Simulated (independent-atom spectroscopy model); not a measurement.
# X-ray reflectivity of AlAs / Co / SiO₂

Model calculation of the specular X-ray reflectivity by Parratt recursion with Névot-Croce roughness and Henke factors; no beam divergence or background; θ is the grazing angle of incidence, not 2θ. Photon energy 10000 eV; layers from the top.

```csv
layer,density (g/cm³),thickness (nm),roughness of its top (nm)
AlAs,3.71,1.95,0.53
Co,8.28,8.07,0.4
SiO₂,2.2,substrate,0.2
```

```csv
θ (°),log₁₀ R
0.1,-0.02
0.15,-0.03
0.2,-0.08
0.25,-0.15
0.3,-0.28
0.35,-0.52
0.4,-0.93
0.45,-1.60
0.5,-2.99
0.55,-2.72
0.6,-2.27
0.65,-2.24
0.7,-2.39
0.75,-2.67
0.8,-3.05
0.85,-3.46
0.9,-3.69
0.95,-3.73
1,-3.70
1.05,-3.63
1.1,-3.55
1.15,-3.51
1.2,-3.54
1.25,-3.69
1.3,-3.99
1.35,-4.53
1.4,-5.05
1.45,-4.44
1.5,-4.10
1.55,-3.97
1.6,-3.99
1.65,-4.14
1.7,-4.46
1.75,-5.02
1.8,-5.57
1.85,-4.98
1.9,-4.65
1.95,-4.53
2,-4.55
2.05,-4.68
```

The reflectivity stays below one half from 0.35° on. Away from its ends the grid shows 4 minima deeper than 0.02 in log₁₀ R, and log₁₀ R is -4.7 at 2.05°.
